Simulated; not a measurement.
SnTe:
```cif
data_Sn3Te3
_chemical_formula_sum 'Sn3 Te3'
_space_group_name_H-M_alt 'R3m :H'
_space_group_IT_number 160
_space_group_name_Hall 'R 3 -2"'
_cell_length_a 4.49008
_cell_length_b 4.49008
_cell_length_c 11.32175
_cell_angle_alpha 90.000
_cell_angle_beta 90.000
_cell_angle_gamma 120.000
loop_
_atom_site_label
_atom_site_type_symbol
_atom_site_symmetry_multiplicity
_atom_site_Wyckoff_symbol
_atom_site_fract_x
_atom_site_fract_y
_atom_site_fract_z
_atom_site_occupancy
Sn1 Sn 3 a 0.00000 0.00000 0.23861 1
Te1 Te 3 a 0.00000 0.00000 0.76139 1
```
(The calculation used a cell of 2 atoms; values per cell refer to that cell.)

Relaxed with r²SCAN. 

**Question.** HSE06 on this cell (PAW) gives a gap of 0.52 eV. What does r²SCAN give?

**Answer.** 0.41 eV.

Cost on shared cores: the r²SCAN run (SCF on a 8×8×8 mesh, then bands and DOS) about 70 core-seconds (a rough figure), the HSE06 run (SCF on 6×6×6, then a few points) very roughly 4 core-minutes; the tasks are unlike.

The cell is a constructed one: a structure type filled with these elements; neither database checked (COD, Materials Project) lists it. It is not the phase usual at ambient conditions (space group No. 225). The r²SCAN relaxation kept the symmetry of its start; of distortions, only those at the zone centre were tested. Scalar-relativistic: spin–orbit coupling is off unless named, which matters more the heavier the elements.

Potentials: the later of the program's two PAW sets.

The program is a plane-wave DFT code.
